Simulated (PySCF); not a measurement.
# Data sheet of C2H5FOSi2 (SMILES FC1=CO[SiH2][SiH2]1)

**Molecular properties.** Dipole moment: 1.43 D (PBE/def2-TZVP, PySCF) [1]. Dipole moment: 1.58 D (PBE0/def2-TZVP, PySCF) [1]. Highest occupied level: -5.51 eV (PBE/def2-TZVP, PySCF) [1]. Highest occupied level: -6.72 eV (PBE0/def2-TZVP, PySCF) [1]. Mean static polarisability: 80.8 bohr³ (PBE/def2-TZVP, PySCF) [1]. Mean static polarisability: 77.7 bohr³ (PBE0/def2-TZVP, PySCF) [1]. Orbital gap: 4.02 eV (PBE/def2-TZVP, PySCF) [1]. Orbital gap: 6.09 eV (PBE0/def2-TZVP, PySCF) [1].

[1] gas phase, geometry PBE0-D3(BJ)/def2-SVP.

Levels differ between rows, so values are not all on one footing.
